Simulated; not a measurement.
A surface is cut from this relaxed crystal of HgBr₂:

```cif
data_structure
_symmetry_space_group_name_H-M 'P 1'
_symmetry_Int_Tables_number 1
_cell_length_a 4.0875
_cell_length_b 4.0875
_cell_length_c 12.6520
_cell_angle_alpha 90.000
_cell_angle_beta 90.000
_cell_angle_gamma 112.696
_cell_volume 195.02
loop_
_atom_site_label
_atom_site_type_symbol
_atom_site_fract_x
_atom_site_fract_y
_atom_site_fract_z
_atom_site_occupancy
Hg1 Hg 0.84366 0.15634 0.49608 1
Hg2 Hg 0.15634 0.84366 0.99608 1
Br1 Br 0.12282 0.87718 0.36925 1
Br2 Br 0.87718 0.12282 0.86925 1
Br3 Br 0.43614 0.56386 0.12268 1
Br4 Br 0.56386 0.43614 0.62268 1
```

Miller indices refer to the conventional cell of Cmc2_1 (No. 36), a = 4.530 Å, b = 6.805 Å, c = 12.652 Å, α = 90.00°, β = 90.00°, γ = 90.00°. The bulk's gap is 2.23 eV.

The (001) slab of 9 planes, 15.9 Å thick with 15 Å of vacuum as cut; outer planes Br (top) and Br (bottom).

Computed with DFT PBEsol, scalar-relativistic, plane waves, PAW. Cutoff 420 eV; k points 7×7×1 on the computed 9-atom cell (Γ-centred); Gaussian smearing, width 0.05 eV; no spin polarisation. The cell repeats along c with a dipole correction in the vacuum.

The surface energy is small: either the cut is weakly bound (this functional has no dispersion correction), or the bulk reference is not the lowest structure.

With the atoms at the bulk's places:

```
Surface energy (mean of both faces)   : 0.01 J/m²
Gap of the slab on the mesh           : 2.31 eV
Dipole of the slab along +c, per cell : 0.01 e·Å
```

**Question.** What changes when all atoms relax within this surface cell and its symmetry?

**Answer.** The energy changes by under 0.001 J/m² a face, and the largest move is 0.01 Å.

```yaml
Surface_energy_mean_of_both_faces: 0.01 J/m²
Gap_of_the_slab_on_the_mesh: 2.34 eV
Dipole_of_the_slab_along_+c_per_cell: 0.01 e·Å
```

```tsv
plane (bottom to top)	atoms	spacing to next, bulk (Å)	relaxed (Å)	change (%)
1	Br	1.602	1.593	-0.6
2	Hg	1.605	1.610	+0.3
3	Br	3.120	3.123	+0.1
4	Br	1.602	1.596	-0.3
5	Hg	1.605	1.609	+0.3
6	Br	3.120	3.126	+0.2
7	Br	1.602	1.598	-0.2
8	Hg	1.605	1.594	-0.7
9	Br
```

Spin-orbit coupling is left out, which matters for the bands of heavy elements. An odd mesh misses points on the zone edge, so a gap read on it can be too wide.

Wall-clock times, where recorded: PBEsol relaxation (9 atoms), 91 s; PBEsol single point (2 runs, 6 to 9 atoms), 60 s to 2.5 min each; PBEsol cell relaxation (6 atoms), 7.2 min. They ran on one thread (processor not recorded). Launch command: `dft run input.yaml --threads 1 --pin off --max-ram 3072MiB --backend cpu --events-out ev --progress --plain --runs-dir out`. Each time covers all that its run computed. The program was a development build.
